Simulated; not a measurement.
# Stress against strain in SrMg

```xyz
2
Lattice="3.9000 0.0000 0.0000 0.0000 3.9000 0.0000 0.0000 0.0000 3.9000" Properties=species:S:1:pos:R:3 pbc="T T T"
Sr    1.9500    1.9500    1.9500
Mg    0.0000    0.0000    0.0000
```

Atoms are numbered in the order listed.

The cell is COD entry 9008822, as deposited and not checked against the literature; nothing was relaxed.

Method: DFT, LDA, all-electron LAPW, scalar-relativistic.

Sampling and basis: a Γ-centred 9×9×9 k mesh, Fermi–Dirac smearing of 0.05 eV, basis error target 0.5 meV/atom, no spin polarisation.

The strain is applied along the Cartesian axes of the cell as listed (the other components stay zero). Fractional coordinates are held (clamped ions).

σ is the change of stress from the unstrained cell, whose pressure is 3.43 GPa (positive in compression); in σ tension is positive, so slopes are stress–strain coefficients at that pressure. In a metal the k mesh adds noise.

Only quantities that a quadratic follows smoothly over the whole series are listed; rougher ones are left out.

```
    εzz  σzz (GPa)  σxx (GPa)
-0.0200      -1.01      -0.60
-0.0100      -0.48      -0.30
 0.0000       0.00       0.00
 0.0200       0.85       0.58
```

Q: Fit the series and read off the stiffness at zero strain.

A: Least-squares fits y = p0 + p1 x + p2 x² to the rows give σzz (GPa): p1 = 46.5, p2 = -200; σxx (GPa): p1 = 29.5, p2 = -23. So C11 = 46 GPa and C12 = 30 GPa, which gives B = (C11 + 2 C12)/3 = 35 GPa.

Q: One run, at εzz = 0.0100, is withheld. Predict its row.

A: The fits give 0.45, 0.29; the run gave 0.44, 0.29.

Timing: 5 timed runs behind this (inputs of 2 atoms) needed 5.8 to 6.3 s of wall time each (median 6 s), on one thread of Intel Xeon 6975P-C (Granite Rapids) or Intel Xeon Platinum 8488C (Sapphire Rapids). Launch command: `dft run input.yaml --threads 1 --pin off --max-ram 3072MiB --backend cpu --events-out ev --progress --plain --runs-dir out`. The hosts were shared, so the times are rough. The program was a development build.
